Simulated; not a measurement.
CsI (CsCl type, Pm-3m) at seven volumes, PBE in a plane-wave PAW code, scaled uniformly. One row is withheld.

```json
[
 {"V (Å³/atom)": "46.234", "P (GPa)": "1.18", "gap on the k-mesh (eV)": "3.99"},
 {"V (Å³/atom)": "47.759", "P (GPa)": "?", "gap on the k-mesh (eV)": "?"},
 {"V (Å³/atom)": "49.283", "P (GPa)": "0.32", "gap on the k-mesh (eV)": "3.78"},
 {"V (Å³/atom)": "50.807", "P (GPa)": "0.00", "gap on the k-mesh (eV)": "3.69"},
 {"V (Å³/atom)": "52.331", "P (GPa)": "-0.27", "gap on the k-mesh (eV)": "3.60"},
 {"V (Å³/atom)": "53.855", "P (GPa)": "-0.50", "gap on the k-mesh (eV)": "3.52"},
 {"V (Å³/atom)": "55.380", "P (GPa)": "-0.68", "gap on the k-mesh (eV)": "3.45"}
]
```

Task: Fit the shown pressures and predict the withheld one.

Result: P = (3/2)B₀(x^(7/2) − x^(5/2))[1 + (3/4)(B′ − 4)(x − 1)] with x = (V₀/V)^(2/3). Least squares on the six rows gives V₀ = 50.795 Å³/atom, B₀ = 9.8 GPa, B′ = 5.13. At V = 47.759, x = 1.0419 and P = 0.71 GPa. The run itself gave 0.71 GPa.

Task: Do the same for the gap.

Result: A parabola in y = ln(V/V₀) gives E_g = 3.69 + (-3.0)y + (2)y² eV; at y = -0.0616 that is 3.88 eV. The run gave 3.88 eV.

Symmetry was held in the PBE relaxation. Scalar-relativistic: spin–orbit coupling is off unless named, which matters more the heavier the elements.

Potentials: the later of the program's two PAW sets.
